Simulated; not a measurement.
EuZn2Si2 in space group I4/mmm (No. 139; Eu on 2a, Zn on 4d, Si on 4e), plane-wave PAW PBE, all energies at zero smearing, with the estimated change up to a 700 eV cutoff added, with one set of potentials and settings (totals compare only within such a set). Cell of 5 atoms (1 Eu, 2 Zn, 2 Si): -16678.070 eV.

```json
[
 {"element": "Eu", "reference phase": "Cmcm, 2 atoms in the cell, spin-polarised", "E (eV/atom)": "-8766.4964"},
 {"element": "Zn", "reference phase": "C2/m, 3 atoms in the cell", "E (eV/atom)": "-3319.0295"},
 {"element": "Si", "reference phase": "Fd-3m, 2 atoms in the cell", "E (eV/atom)": "-635.8096"}
]
```

Formation energy per atom, worked out: (-16678.070 − 1×(-8766.4964) − 2×(-3319.0295) − 2×(-635.8096))/5 = -0.379 eV/atom (-37 kJ per mol of atoms), at 0 K, without zero-point energy or fitted corrections.

The first step of the workflow began from a Materials Project structure, measured or hypothetical; the Crystallography Open Database copy checked does not list it. Its standing as an ambient phase is unchecked. The cell was relaxed with PBE under the symmetry of its start; its stability against distortions is not shown here. The final state is ferromagnetic, the only order run, not a proven ground state. The cell computed holds one magnetic atom, so no antiferromagnetic order was within reach. Caveat: open 4f shells can settle in a state that is not the lowest. No Hubbard U is applied. The references are the lowest solids computed at this level, not always the standard phases. Spin–orbit coupling is left out wherever it is not named.

Potentials: the later of the program's two PAW sets.
